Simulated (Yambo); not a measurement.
A free-standing BN monolayer (symmetry P-6m2, slab cell 13.0 Å high); a = 2.505 Å, b = 2.505 Å, c = 13.000 Å, α = 90.00°, β = 90.00°, γ = 120.00°. With the G0W0 scissor the direct gap on the mesh is 7.32 eV.

Question: Can the lowest exciton of this BSE run be trusted, and with what binding energy? (Yambo, PBEsol bands; 12×12×1 mesh, 3 valence and 3 conduction bands, static screening with 17 bands and a 4 Ry block, scissor 2.67 eV, Tamm-Dancoff, stochastic integration of W near q = 0.)

Answer: The mesh holds a bound state, but the numbers are provisional. These are vertical excitations (zero momentum); the indirect quasiparticle gap, about 6.70 eV, is smaller than the direct one (7.32 eV on the GW mesh). The lowest state lies at 5.30 eV (strong for light along x, 2 states within 2 meV), the direct quasiparticle gap on this mesh at 7.32 eV. Its binding energy, counted from that gap, is 2.02 eV; it spreads over about 18 k points of the mesh. Convergence with the mesh was not shown. The scissor comes from a G0W0 run whose convergence isn't established. 

Geometry relaxed with PBEsol.
